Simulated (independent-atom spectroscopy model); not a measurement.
**Angle-resolved photoemission from 7.6 nm Sc on GaAs**

Calculated: angle-resolved photoelectron peak ratio of a uniform film on a substrate, with effective attenuation lengths from TPP-2M inelastic mean free paths (nominal band gaps) corrected for elastic scattering by the single-scattering albedo, Dirac-Hartree-Slater cross sections, magic-angle geometry in the dipole approximation. Angles are from the surface normal. Film Sc (2.85 g/cm³) on GaAs (5.32 g/cm³), photon energy 1253.6 eV, peaks Sc 2p3/2 (film) and As 3p3/2 (substrate).

Attenuation lengths: 1.96 nm for the film peak in the film, 2.46 nm for the substrate peak in the film and 1.98 nm in the substrate.

The ratio is R = R∞·[1 − exp(−d/(L_f cos θ))]/exp(−d/(L_s cos θ)), with L_f and L_s the first two lengths and R∞ = 2.943 the ratio of the bulk signals, which holds the third.

| emission angle (°) | film/substrate ratio |
| --- | --- |
| 0 | 63.0 |
| 10 | 66.2 |
| 20 | 77.2 |
| 30 | 103 |
| 40 | 164 |
| 45 | 230 |
